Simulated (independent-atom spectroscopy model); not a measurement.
Calculated thin-foil intensities (RBEB ionisation, xraylib yields and rates) for an ideal detector. Only a fixed set of main lines is modelled (Kα, Kβ; from Sc Lℓ, Lη, Lα, Lβ1-4,6,15, Lγ1-3; from Gd Mα and Mβ, which are rough), and Siegbahn partners within 80 eV are merged at their weighted mean. Lines under 0.5 % are left out. Conditions: 200 keV beam, spectrum up to 40 keV.

Task: Every element of the compound shows at least one peak. Which elements are present, and in what ratio?

```
energy (keV)  relative intensity
       0.392                14.2
       1.582                 4.0
       1.649                 1.5
       1.806               100.0
       1.872                42.9
       1.902                0.59
       1.943                 5.9
       2.196                0.75
       3.188                 1.3
       3.604                33.9
       3.844                14.8
       3.915                 5.7
       4.101                 4.3
       4.349                 1.9
       4.600                 1.2
      14.142                58.5
      15.832                 9.3
      16.085                 1.2
      26.111                 3.0
      26.359                 5.5
      29.710                 1.6
```

In this model the signal per atom, relative to the largest, is 0.418 for the peak at 0.392, 0.984 for the peak at 1.806, 1.00 for the peak at 3.604.

Result: Sr₃SbN. Assignments: 0.392 N Kα1,2, 1.582 Sr Lℓ, 1.649 Sr Lη, 1.806 Sr Lα1,2, 1.872 Sr Lβ1, 1.902 Sr Lβ6, 1.943 Sr Lβ3,4, 2.196 Sr Lγ2,3, 3.188 Sb Lℓ, 3.604 Sb Lα1,2, 3.844 Sb Lβ1, 3.915 Sb Lβ3,4, 4.101 Sb Lβ2,15, 4.349 Sb Lγ1, 4.600 Sb Lγ2,3, 14.142 Sr Kα1,2, 15.832 Sr Kβ1,3, 16.085 Sr Kβ2, 26.111 Sb Kα2, 26.359 Sb Kα1, 29.710 Sb Kβ1,3. Intensity over signal per atom gives N 14.2/0.418 ≈ 34, Sr 100.0/0.984 ≈ 100, Sb 33.9/1.00 ≈ 34, in the ratio 1 : 3 : 1.
